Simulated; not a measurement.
PaIO (PbFCl-type structure)

Method: PBE, scalar-relativistic; collinear spin; PAW, 420 eV, 8×8×4 k-mesh, Gaussian smearing of 0.05 eV; PAW files: the program's generated set soft_2.

Space group P4/nmm:1 (No. 129). a = 3.935 Å, b = 3.935 Å, c = 10.335 Å, α = 90.00°, β = 90.00°, γ = 90.00°
```json
{"atom": "Pa", "site": "2c", "symmetry": "4mm", "x": "0.5000", "y": "0.0000", "z": "0.1232"}
{"atom": "O", "site": "2a", "symmetry": "-4m2", "x": "0.0000", "y": "0.0000", "z": "0.0000"}
{"atom": "I", "site": "2c", "symmetry": "4mm", "x": "0.5000", "y": "0.0000", "z": "0.6927"}
```

The structure was built from a prototype; whether the compound forms in it isn't claimed.

Magnetic state: ferromagnetic, site spin moments Pa 1.16 μB.

The cell above was scaled in volume, and shape and atoms were relaxed at each volume within its symmetry. Energies are counted from the cell above.

The cell is relaxed to zero pressure at this level.

| V (Å³/atom) | ΔE (meV/atom) | P (GPa) | largest moment (μB) |
| --- | --- | --- | --- |
| 25.20 | 1.5 | 0.45 | 1.15 |
| 25.60 | 0.6 | 0.29 | 1.15 |
| 26.14 | 0.1 | 0.12 | 1.15 |
| 26.67 | 0.0 | 0.00 | 1.16 |
| 27.20 | 0.2 | -0.16 | 1.16 |
| 27.74 | 0.4 | -0.11 | 1.16 |
| 28.54 | ? | ? | ? |
| 29.34 | 1.3 | -0.15 | 1.16 |

Fill in the withheld row.

ΔE (meV/atom): 0.9, P (GPa): -0.16, largest moment (μB): 1.16.

Can a bulk modulus be trusted from these points?

No. The energies are smooth (scatter 0.04 meV/atom), but the pressures don't fall steadily as the cell grows, and the fit's B0′ of 22.8 is out of the usual range: the curve is too flat or too lopsided over this range, as for soft or weakly bound crystals, and a third-order form can't fix it.

 Scalar-relativistic only: spin–orbit splittings of the heavy atoms' levels are missing. The run wasn't fully tested for a lower electronic state. Site moments are of spin, integrated over atomic spheres. The structure is built of weakly bound layers, and this functional has no dispersion term, so their spacing and all that hangs on it (volume, the soft elastic constants, low modes, dielectric constants) are poorly given. The run is a metal.

Time and hardware: 8 of the runs behind this (inputs of 6 atoms) needed 2.1 to 4 min of wall time each (median 3.2 min), on 4 threads (processor not recorded). The program was a development build.
